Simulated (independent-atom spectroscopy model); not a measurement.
## Electron backscattering and penetration of Sr₂ErMoO₆

Material: Sr₂ErMoO₆, density 6.237 g/cm³ (from a DFT-relaxed cell). Monte Carlo simulation with 6000 electron tracks, free-atom Dirac elastic cross sections and the Joy-Luo stopping power; no straggling, secondaries or channelling.

Beam tilt 30° from the normal.

```
beam (keV)  backscatter coefficient  mean exit energy / beam energy  depth holding 99 % of tracks (nm)  median deposition depth (nm)  radius holding 90 % of exits (nm)
         2                     0.35                            0.71                                 43                            12                                 21
         5                     0.37                            0.71                                160                            46                                 91
        20                     0.38                            0.73                               1500                           420                                860
```

Run: 0.95 s of CPU time on 1 thread of Intel(R) Xeon(R) Processor @ 2.60GHz (shared host), peak memory 0.87 GiB.
